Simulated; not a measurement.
**Sc₄Si and its competing phases**

Theory: DFT PBE, scalar-relativistic, plane waves, PAW. All cells share a 420 eV cutoff and Γ-centred k meshes spaced at most about 0.3 Å⁻¹ (about 0.25 or finer for metals, 2π included). No spin polarisation.

Formation energies are uncorrected and refer to the elements' standard structures at the same level.

These are static total energies at zero pressure.

The competitors are the elements and 3 reference phases of this chemical system (from databases or known types: Sc5Si3, ScSi, ScSi2), relaxed at the same level; other known phases may be missing.

The candidate was reached from: a relaxed cell, shaken at random and relaxed again.

```
Sc Si
1.0
     5.66393    0.00000    0.00000
     2.67406    5.03037    0.00000
     2.10987    1.23213    7.67938
Sc Si
8 2
Direct
  0.83654 0.32360 0.50096
  0.10228 0.09160 0.12119
  0.44785 0.95507 0.69891
  0.59483 0.58398 0.13278
  0.55215 0.04493 0.30108
  0.40517 0.41602 0.86722
  0.16346 0.67640 0.49904
  0.89772 0.90840 0.87881
  0.92392 0.42422 0.79970
  0.07608 0.57578 0.20030
```

Task: Into what would it decompose?

Result: Its formation energy is -0.337 eV/atom. The lowest competing mixture at this composition is this:

```tsv
phase	space group	source	share of atoms	ΔE_f (eV/atom)
Sc	-	element	0.4667	0.000
Sc5Si3	P6_3/mcm (No. 193)	Materials Project	0.5333	-0.771
```

The mixture lies at -0.411 eV/atom, and the candidate lies 74 meV/atom above it. The candidate matches no cell in the subsets of the Crystallography Open Database and the Materials Project at hand. It is metastable at best. Whether it is a true minimum wasn't tested by phonons.
